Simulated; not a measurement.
TiPt3:
```cif
data_Pt3Ti
_chemical_formula_sum 'Ti1 Pt3'
_space_group_name_H-M_alt 'P 1'
_space_group_IT_number 1
_cell_length_a 3.89940
_cell_length_b 3.89940
_cell_length_c 3.89940
_cell_angle_alpha 90.000
_cell_angle_beta 90.000
_cell_angle_gamma 90.000
loop_
_space_group_symop_operation_xyz
  'x, y, z'
loop_
_atom_site_label
_atom_site_type_symbol
_atom_site_fract_x
_atom_site_fract_y
_atom_site_fract_z
_atom_site_occupancy
Ti1 Ti 0.00000 0.00000 0.00000 1
Pt1 Pt 0.00000 0.50000 0.50000 1
Pt2 Pt 0.50000 0.00000 0.50000 1
Pt3 Pt 0.50000 0.50000 0.00000 1
```

Relaxed with PBEsol.

Question: Decompose the optical modes at the zone centre into irreducible representations, and say which are infrared and Raman allowed.

Answer: Point group m-3m: Γ_opt = 2T1u + T2u. Infrared: T1u. Raman: none.

Question: Assign frequencies (DFPT, PBEsol (plane waves, PAW)).

Answer: T2u 108, T1u 165, T1u 179 cm⁻¹.

Space group Pm-3m (Cu3Au type). The cell was relaxed with PBEsol under the symmetry of its start; of distortions, only those at the zone centre were tested. No spin polarisation was allowed. As this level gives no gap, phonon frequencies hold no LO–TO term and depend on the k-mesh and smearing (Fermi–Dirac, 0.1 eV here). Scalar-relativistic: spin–orbit coupling is off unless named, which matters more the heavier the elements.

Potentials: the later of the program's two PAW sets.
